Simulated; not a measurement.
Simulated powder pattern, neutron, λ = 1.5401 Å (kinematic, ideal powder, no thermal factors, coherent scattering alone; the 30 strongest lines at most, above 1 %, up to 2θ = 90°):

| 2θ (°) | I/Imax (%) |
|---|---|
| 22.94 | 1.6 |
| 26.55 | 97 |
| 37.91 | 100 |
| 44.77 | 1.3 |
| 46.88 | 46 |
| 54.69 | 27 |
| 61.80 | 88 |
| 68.47 | 76 |
| 81.02 | 31 |
| 85.59 | 1.1 |
| 87.10 | 72 |

The pattern belongs to a structure relaxed with plane-wave PAW r²SCAN.

Which of these materials gives this?
A) NiTe2, CdI2 type
B) TaN, rock salt
C) SrTe, rock salt
D) HfC, rock salt

C, SrTe, rock salt

Give the lattice parameters.

a = 6.706 Å.

Space group Fm-3m (rock salt). The r²SCAN relaxation kept the symmetry of its start. Spin–orbit coupling is left out wherever it is not named.

Potentials: the later of the program's two PAW sets.
